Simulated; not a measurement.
A starting guess for AgW:

```xyz
2
Lattice="2.8255 0.0000 0.0000 0.0000 2.8255 0.0000 0.0000 0.0000 3.9160" Properties=species:S:1:pos:R:3 pbc="T T T"
Ag     0.0000     0.0000     0.0000
W      1.4128     1.4128     1.9580
```

What pressure does PBE (plane waves, PAW) find here?

12.0 GPa.

Cell and atoms are relaxed under the start's symmetry. What changes?

The volume grows by 5.7 % and the energy changes by -167 meV/atom; space group P4/mmm. Structure at the end of this first relaxation, on a coarse k-mesh:
```xyz
2
Lattice="2.6937 0.0000 0.0000 0.0000 2.6937 0.0000 0.0000 0.0000 4.5560" Properties=species:S:1:pos:R:3 pbc="T T T"
Ag     0.0000     0.0000     0.0000
W      1.3468     1.3468     2.2780
```

The start of the workflow was typed in or built on a structure type; neither database checked (COD, Materials Project) lists it. Its standing as an ambient phase is unchecked. The cell was relaxed with PBE under the symmetry of its start; its stability against distortions is not shown here. No spin polarisation was allowed. Its formation energy is positive at this level, so the cell may be metastable or incomplete. Spin–orbit coupling is left out wherever it is not named.

Potentials: the earlier of the program's two PAW sets.
